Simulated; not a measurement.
Nb in space group P6/mmm (No. 191; Nb on 1a, Nb on 2d) at seven volumes, plane-wave PAW PBEsol, shape and atoms relaxed at each. One row is withheld.

| V (Å³/atom) | P (GPa) |
|---|---|
| 16.237 | 19.67 |
| 16.772 | 12.10 |
| 17.308 | 5.60 |
| 17.843 | 0.00 |
| 18.378 | -4.88 |
| 18.913 | -9.12 |
| 19.449 | ? |

### Question
Fit the shown pressures and predict the withheld one.

### Answer
P = (3/2)B₀(x^(7/2) − x^(5/2))[1 + (3/4)(B′ − 4)(x − 1)] with x = (V₀/V)^(2/3). Least squares on the six rows gives V₀ = 17.841 Å³/atom, B₀ = 174 GPa, B′ = 3.81. At V = 19.449, x = 0.9441 and P = -12.74 GPa. The run itself gave -12.81 GPa.

The start of the workflow was typed in or built on a structure type; neither database checked (COD, Materials Project) lists it. It is not the phase usual at ambient conditions (space group No. 229). The cell was relaxed with PBEsol under the symmetry of its start. At this level the phase is dynamically unstable (imaginary phonons). The run is not spin-polarised.

Potentials: the earlier of the program's two PAW sets. The files were generated under PBE; for other functionals the program regenerates the frozen cores, and for LDA and PBEsol the local potential too.
